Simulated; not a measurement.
In the unnamed program at the PBE level (PAW), WS2 in the orthorhombic phase (Pca2_1; W on 4a, S on 4a, S on 4a) relaxes to a = 5.941 Å, b = 5.898 Å, c = 5.839 Å. S on 4a has 3 nearest neighbours from 2.37 Å (trigonal planar). Against the elements it lies at -0.21 eV/atom, with no fitted shifts.

Electronic character: metallic (no gap). The magnetic state found is non-magnetic (starting moments vanished).

The start of the workflow was typed in or built on a structure type; neither database checked (COD, Materials Project) lists it. It is not the phase usual at ambient conditions (space group No. 194). The cell was relaxed with PBE under the symmetry of its start; its stability against distortions is not shown here. The workflow began spin-polarised and lost its moments. The references are the lowest solids computed at this level, not always the standard phases. Spin–orbit coupling is left out wherever it is not named.

Potentials: the earlier of the program's two PAW sets.
